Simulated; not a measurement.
## How much do the gradients of Bi2S3 depend on the method?

Cell: a COD entry (listed for 5.9 GPa) whose atoms were relaxed with PBE, the cell held.

```yaml
crystal:
  lattice:
    - [10.75800, 0.00000, 0.00000]
    - [0.00000, 3.88330, 0.00000]
    - [0.00000, 0.00000, 10.65000]
  atoms:
    - { symbol: Bi, position: [0.99518, 0.25000, 0.67728] }
    - { symbol: Bi, position: [0.50482, 0.75000, 0.17728] }
    - { symbol: Bi, position: [0.49518, 0.25000, 0.82272] }
    - { symbol: Bi, position: [0.00482, 0.75000, 0.32272] }
    - { symbol: Bi, position: [0.32391, 0.25000, 0.47188] }
    - { symbol: Bi, position: [0.17609, 0.75000, 0.97188] }
    - { symbol: Bi, position: [0.82391, 0.25000, 0.02812] }
    - { symbol: Bi, position: [0.67609, 0.75000, 0.52812] }
    - { symbol: S, position: [0.05109, 0.25000, 0.12878] }
    - { symbol: S, position: [0.44891, 0.75000, 0.62878] }
    - { symbol: S, position: [0.55109, 0.25000, 0.37122] }
    - { symbol: S, position: [0.94891, 0.75000, 0.87122] }
    - { symbol: S, position: [0.37570, 0.25000, 0.05837] }
    - { symbol: S, position: [0.12430, 0.75000, 0.55837] }
    - { symbol: S, position: [0.87570, 0.25000, 0.44163] }
    - { symbol: S, position: [0.62430, 0.75000, 0.94163] }
    - { symbol: S, position: [0.22279, 0.25000, 0.79847] }
    - { symbol: S, position: [0.27721, 0.75000, 0.29847] }
    - { symbol: S, position: [0.72279, 0.25000, 0.70153] }
    - { symbol: S, position: [0.77721, 0.75000, 0.20153] }
```

Sites (sets of like atoms) are named by element and the number of their first atom in this list.

First run. Computed with an electronic-structure code: DFT, PBE, plane waves and PAW, scalar-relativistic, 420 eV cutoff, Γ-centred 3×7×3 k-points, Fermi–Dirac smearing 0.02 eV.

| site | atom | V_zz (10²¹ V/m²) | η |
| --- | --- | --- | --- |
| Bi1 | 1 | -2.17 | 0.01 |
| Bi5 | 5 | -10.45 | 0.18 |
| S9 | 9 | -1.97 | 0.36 |
| S13 | 13 | -5.96 | 0.14 |
| S17 | 17 | 0.96 | 0.22 |

Second run. The same atoms and settings, except that the functional is r2SCAN and the cutoff is 500 eV.

(1) Given the first result, estimate the second.

## Answers

(1) 

| site | atom | V_zz | η | change of V_zz |
| --- | --- | --- | --- | --- |
| Bi1 | 1 | -1.96 | 0.15 | +0.21 |
| Bi5 | 5 | -11.99 | 0.14 | -1.54 |
| S9 | 9 | -2.07 | 0.44 | -0.10 |
| S13 | 13 | -6.00 | 0.13 | -0.04 |
| S17 | 17 | 1.28 | 0.18 | +0.32 |

The largest change of V_zz is on Bi5, from -10.45 to -11.99. In per cent, |V_zz| changes by -10 to +15 on Bi, +1 to +34 on S (all sites that start above 0.5).

For the first run: At this cell the PBE pressure is 8 GPa, so with PBE the cell would grow if it were relaxed. Spin–orbit coupling is left out, which by the program's warning shifts gradients at and beside heavy atoms such as Bi by some per cent, and by up to a factor of two.
For the second run: At this cell the r2SCAN pressure is 7 GPa, so with r2SCAN the cell would grow if it were relaxed. Spin–orbit coupling is left out, which by the program's warning shifts gradients at and beside heavy atoms such as Bi by some per cent, and by up to a factor of two.

Run times: of two timed runs behind this (inputs of 20 atoms), the shorter took 2 min of wall time and the longer 3.1 min, on 2 threads of Intel Xeon at 2.5 GHz (Skylake/Cascade Lake). Launch command: `dft run input.yaml --threads 2 --pin off --max-ram 5120MiB --backend cpu --events-out ev --progress --plain --runs-dir out`. The hosts were shared, and the program was a development build.
